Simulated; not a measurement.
Geometry optimisation: input, command and trajectory.

```yaml
crystal:
  lattice:
    - [14.5, 0.0, 0.0]
    - [0.0, 16.2, 0.0]
    - [0.0, 0.0, 13.8]
  atoms:
    - { symbol: Ga, position: [0.486999675, 0.6228286305, 0.5033579593] }
    - { symbol: H, position: [0.4212442752, 0.4576639819, 0.4510189812] }
    - { symbol: H, position: [0.4706469006, 0.3115131709, 0.4744343816] }
    - { symbol: H, position: [0.6079466875, 0.2824367169, 0.5802043703] }
    - { symbol: H, position: [0.6885650834, 0.4019333999, 0.6605552164] }
    - { symbol: H, position: [0.6300440582, 0.5447664291, 0.6303862269] }
    - { symbol: C, position: [0.4803509103, 0.4422312857, 0.4963648934] }
    - { symbol: C, position: [0.5080210001, 0.3611670946, 0.5102743451] }
    - { symbol: C, position: [0.5839210437, 0.3455147975, 0.5694522296] }
    - { symbol: C, position: [0.6289840594, 0.4113925053, 0.6138526678] }
    - { symbol: C, position: [0.5976379424, 0.4910261828, 0.5972890139] }
    - { symbol: I, position: [0.5496466235, 0.7175632831, 0.6359209966] }
    - { symbol: I, position: [0.5632985963, 0.6429699058, 0.3394447836] }
    - { symbol: I, position: [0.3114349166, 0.6210311723, 0.4960138623] }
    - { symbol: "N", position: [0.5249337189, 0.5057372792, 0.5389348403] }
basis:
  ecutwfc: 420
kpoints:
  mp_grid: { grid: [1, 1, 1] }
hamiltonian:
  xc: pbe
  dispersion: d3bj
scf:
  occupations: { method: gaussian, width: 0.01 }
output:
  forces: true
  eigenvalues: true
relax:
  adjacent_minimum: "off"
  f_tol: 0.01
  max_steps: 60
```

```bash
dft run input.yaml --threads 4 --pin off --max-ram 9216MiB --backend cpu --events-out ev --progress --plain --runs-dir out
```

Method: DFT PBE+D3(BJ), scalar-relativistic, plane waves, PAW.

Of 6 frames 6 are shown, positions in Å and forces in eV/Å; the SCF threshold varies from step to step.

```xyz
15
Lattice="14.5000 0.0000 0.0000 0.0000 16.2000 0.0000 0.0000 0.0000 13.8000" Properties=species:S:1:pos:R:3:forces:R:3 pbc="T T T" step=1 free_energy_over_end_meV_per_atom=1.70
Ga    7.0615   10.0898    6.9463   -0.1420    0.5280   -0.0320
H     6.1080    7.4142    6.2241    0.0130    0.1180    0.0030
H     6.8244    5.0465    6.5472    0.0120    0.0060    0.0180
H     8.8152    4.5755    8.0068   -0.0040    0.0020    0.0380
H     9.9842    6.5113    9.1157   -0.0220   -0.0240    0.0060
H     9.1356    8.8252    8.6993   -0.0270    0.0950   -0.0250
C     6.9651    7.1641    6.8498    0.0360    0.0150    0.0420
C     7.3663    5.8509    7.0418    0.0250   -0.0100   -0.0030
C     8.4669    5.5973    7.8584    0.0470   -0.1010   -0.0080
C     9.1203    6.6646    8.4712    0.0680   -0.0620    0.0250
C     8.6657    7.9546    8.2426   -0.0880   -0.0170   -0.0940
I     7.9699   11.6245    8.7757    0.0130   -0.1460   -0.0370
I     8.1678   10.4161    4.6843    0.0270   -0.0520   -0.0140
I     4.5158   10.0607    6.8450    0.0470   -0.0910    0.0090
N     7.6115    8.1929    7.4373   -0.0030   -0.2610    0.0720
15
Lattice="14.5000 0.0000 0.0000 0.0000 16.2000 0.0000 0.0000 0.0000 13.8000" Properties=species:S:1:pos:R:3:forces:R:3 pbc="T T T" step=2 free_energy_over_end_meV_per_atom=0.40
Ga    7.0516   10.1221    6.9408   -0.0680    0.2230   -0.0520
H     6.1115    7.4378    6.2143   -0.0040    0.0500    0.0200
H     6.8211    5.0608    6.5464    0.0090    0.0000   -0.0020
H     8.7990    4.5857    8.0253    0.0090    0.0130   -0.0050
H     9.9741    6.5238    9.1204    0.0010   -0.0070   -0.0120
H     9.1339    8.8447    8.6815   -0.0220    0.0400   -0.0070
C     6.9628    7.1798    6.8452    0.0550   -0.0220   -0.0010
C     7.3660    5.8656    7.0363    0.0010    0.0020    0.0110
C     8.4637    5.6092    7.8571   -0.0150   -0.0470    0.0300
C     9.1183    6.6784    8.4657    0.0190   -0.0180    0.0250
C     8.6634    7.9696    8.2321   -0.0470   -0.0480   -0.0510
I     8.0109   11.5514    8.8112   -0.0150    0.0140   -0.0120
I     8.1846   10.3745    4.6787   -0.0150    0.0080    0.0170
I     4.5129    9.9766    6.8566    0.0160    0.0190    0.0010
N     7.6048    8.2084    7.4341    0.0760   -0.2320    0.0380
15
Lattice="14.5000 0.0000 0.0000 0.0000 16.2000 0.0000 0.0000 0.0000 13.8000" Properties=species:S:1:pos:R:3:forces:R:3 pbc="T T T" step=3 free_energy_over_end_meV_per_atom=0.03
Ga    7.0432   10.1509    6.9364    0.0070   -0.0250   -0.0090
H     6.1156    7.4326    6.2169    0.0100    0.0130   -0.0080
H     6.8260    5.0501    6.5475   -0.0010   -0.0050    0.0020
H     8.7994    4.5745    8.0339   -0.0050    0.0060    0.0070
H     9.9774    6.5142    9.1219   -0.0020   -0.0040    0.0020
H     9.1332    8.8385    8.6776    0.0000    0.0050   -0.0070
C     6.9702    7.1699    6.8417    0.0000    0.0160    0.0300
C     7.3693    5.8548    7.0390    0.0020   -0.0030    0.0000
C     8.4629    5.5974    7.8656    0.0050   -0.0030   -0.0170
C     9.1200    6.6680    8.4694    0.0120   -0.0010    0.0140
C     8.6671    7.9595    8.2293   -0.0410    0.0060   -0.0230
I     8.0022   11.5747    8.8072   -0.0020   -0.0090   -0.0020
I     8.1728   10.4038    4.6753   -0.0080    0.0020    0.0130
I     4.5079   10.0013    6.8539    0.0120   -0.0040    0.0050
N     7.6110    8.1982    7.4300    0.0100    0.0060   -0.0070
15
Lattice="14.5000 0.0000 0.0000 0.0000 16.2000 0.0000 0.0000 0.0000 13.8000" Properties=species:S:1:pos:R:3:forces:R:3 pbc="T T T" step=4 free_energy_over_end_meV_per_atom=0.02
Ga    7.0442   10.1483    6.9358    0.0040   -0.0090   -0.0020
H     6.1199    7.4350    6.2112   -0.0010    0.0040    0.0050
H     6.8247    5.0505    6.5490    0.0000   -0.0020    0.0010
H     8.7963    4.5753    8.0379    0.0010    0.0030    0.0000
H     9.9756    6.5150    9.1238   -0.0010   -0.0020    0.0010
H     9.1351    8.8403    8.6726   -0.0030    0.0020    0.0010
C     6.9703    7.1709    6.8412    0.0100    0.0020   -0.0100
C     7.3685    5.8555    7.0394   -0.0010    0.0000    0.0010
C     8.4622    5.5983    7.8660   -0.0090   -0.0010    0.0050
C     9.1192    6.6689    8.4700    0.0080    0.0010    0.0050
C     8.6672    7.9605    8.2276   -0.0080    0.0020   -0.0140
I     8.0012   11.5690    8.8090    0.0020    0.0010    0.0040
I     8.1710   10.4057    4.6761   -0.0010    0.0040   -0.0030
I     4.5103    9.9962    6.8588   -0.0050   -0.0020    0.0020
N     7.6126    8.1991    7.4271    0.0040   -0.0030    0.0050
15
Lattice="14.5000 0.0000 0.0000 0.0000 16.2000 0.0000 0.0000 0.0000 13.8000" Properties=species:S:1:pos:R:3:forces:R:3 pbc="T T T" step=5 free_energy_over_end_meV_per_atom=0.01
Ga    7.0444   10.1475    6.9358    0.0010    0.0000   -0.0020
H     6.1270    7.4362    6.2026   -0.0030    0.0000   -0.0010
H     6.8242    5.0496    6.5504    0.0010    0.0000   -0.0020
H     8.7904    4.5749    8.0457   -0.0020    0.0010    0.0030
H     9.9717    6.5141    9.1291    0.0000    0.0000    0.0000
H     9.1370    8.8406    8.6693   -0.0010    0.0020    0.0020
C     6.9753    7.1711    6.8347   -0.0020   -0.0010    0.0060
C     7.3689    5.8553    7.0389    0.0030    0.0000   -0.0030
C     8.4591    5.5981    7.8699   -0.0010    0.0000    0.0050
C     9.1177    6.6688    8.4724    0.0020   -0.0020   -0.0050
C     8.6693    7.9607    8.2246   -0.0030   -0.0030    0.0030
I     8.0042   11.5664    8.8099    0.0000   -0.0020    0.0000
I     8.1623   10.4157    4.6731   -0.0010    0.0030   -0.0020
I     4.5098    9.9905    6.8678    0.0010   -0.0020    0.0010
N     7.6170    8.1990    7.4215    0.0050    0.0020   -0.0060
15
Lattice="14.5000 0.0000 0.0000 0.0000 16.2000 0.0000 0.0000 0.0000 13.8000" Properties=species:S:1:pos:R:3:forces:R:3 pbc="T T T" step=6 free_energy_over_end_meV_per_atom=0.00
Ga    7.0464   10.1473    6.9333   -0.0020    0.0020    0.0010
H     6.1337    7.4372    6.1944   -0.0040   -0.0040   -0.0030
H     6.8253    5.0490    6.5497   -0.0010    0.0020   -0.0020
H     8.7830    4.5740    8.0556   -0.0010    0.0000    0.0010
H     9.9673    6.5130    9.1351    0.0000    0.0020    0.0010
H     9.1383    8.8407    8.6673    0.0010    0.0010    0.0010
C     6.9797    7.1711    6.8292   -0.0010   -0.0010    0.0030
C     7.3697    5.8550    7.0380    0.0020    0.0000    0.0010
C     8.4557    5.5975    7.8745    0.0060    0.0000    0.0010
C     9.1159    6.6683    8.4752   -0.0080   -0.0030   -0.0040
C     8.6710    7.9605    8.2226    0.0070   -0.0050    0.0080
I     8.0077   11.5622    8.8103    0.0010    0.0000   -0.0020
I     8.1510   10.4309    4.6659   -0.0020   -0.0020    0.0040
I     4.5116    9.9827    6.8784    0.0000    0.0000   -0.0010
N     7.6218    8.1989    7.4158    0.0020    0.0070   -0.0090
```

Time: 30 s on 4 threads of Arm Neoverse V2 (shared host), peak memory 1.9 GiB.